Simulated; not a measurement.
TiPd, in the lowest among the structures calculated here: Pm-3m (No. 221), cP2, CsCl type (the high-temperature phase, held cubic here; on cooling TiPd turns into the orthorhombic B19 phase, which isn't in the table); a = b = c = 3.1322 Å, α = β = γ = 90.00°; Ti 1b (0.500, 0.500, 0.500); Pd 1a (0.000, 0.000, 0.000). Calculation: PBEsol (plane waves to 420 eV, PAW, scalar-relativistic). Element references, the lowest calculated here: Pd (Fm-3m), Ti (P6₃/mmc).

Total energies (eV/atom, σ → 0; comparable only within this code, potentials and settings):

| phase | E (eV/atom) |
|---|---|
| TiPd (Pm-3m) | -4690.755 |
| Pd (Fm-3m) | -6906.648 |
| Ti (P6₃/mmc) | -2473.897 |

Question: What is the formation energy of this Pm-3m form of TiPd from the elements?

Answer: E_f = -4690.755 − [1 × (-2473.897) + 1 × (-6906.648)] / 2 = -0.48 eV/atom (-1.0 eV per formula unit).

Static energies, no anion corrections, no zero-point energy. Values are rounded to 0.01 eV/atom. The compounds carry no spin polarisation.
